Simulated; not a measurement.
**Ag as a free-standing sheet: computed properties**

Ag:
```yaml
crystal:
  lattice:
    - [2.74680, 0.00000, 0.00000]
    - [-1.37340, 2.37880, 0.00000]
    - [0.00000, 0.00000, 26.00000]
  atoms:
    - { symbol: Ag, position: [0.00000, 0.00000, 0.50000] }
```
Free-standing layer in the xy plane with vacuum along z and no interaction between images.

Method: DFT-r²SCAN+D4 with PAW potentials. Lattice and atoms are relaxed at this level; other levels are named.

**Structure**

| Property | Result |
|---|---|
| In-plane lattice | a = 2.747 Å |
| Distance between the outermost nuclei | 0.00 Å |

**Electronic structure**

| Quantity | Result |
|---|---|
| Electronic character | metallic |
| Work function | 4.57 eV |
| Gap with spin–orbit coupling | none |

Space group P6/mmm (flat triangular-type). The layer was typed in or built on a layer type; whether it exists free-standing was not checked. It is flat by the symmetry kept. The r²SCAN+D4 relaxation kept the symmetry of its start; whether a distortion lowers the energy is not shown. The run is not spin-polarised. The pairwise dispersion correction was not fitted to metals. Scalar-relativistic: spin–orbit coupling is off unless named, which matters more the heavier the elements.

Potentials: the later of the program's two PAW sets.
